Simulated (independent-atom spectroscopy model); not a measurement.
Simulated: angle-resolved photoelectron peak ratio of a uniform film on a substrate, with effective attenuation lengths from TPP-2M inelastic mean free paths (nominal band gaps) corrected for elastic scattering by the single-scattering albedo, Dirac-Hartree-Slater cross sections, magic-angle geometry in the dipole approximation. Angles are from the surface normal. Film PbS (7.55 g/cm³) on Al₂O₃ (3.95 g/cm³), photon energy 1486.7 eV, peaks Pb 4d5/2 (film) and O 1s (substrate).

Attenuation lengths: 1.82 nm for the film peak in the film, 1.66 nm for the substrate peak in the film and 2.06 nm in the substrate.

**Question.** The model is R = R∞·[1 − exp(−d/(L_f cos θ))]/exp(−d/(L_s cos θ)), with L_f and L_s the lengths of the film and substrate peaks in the film, and R∞ = 1.076 the ratio of the two bulk signals. How thick is the film?

```
emission angle (°)  film/substrate ratio
                 0                 0.592
                10                 0.603
                20                 0.640
                30                 0.712
                40                 0.839
                45                 0.936
                50                  1.07
                55                  1.26
```

**Answer.** d = 0.77 nm. At normal emission 1 − exp(−d/L_f) = 0.345 and exp(−d/L_s) = 0.628, which gives R ≈ 0.592.
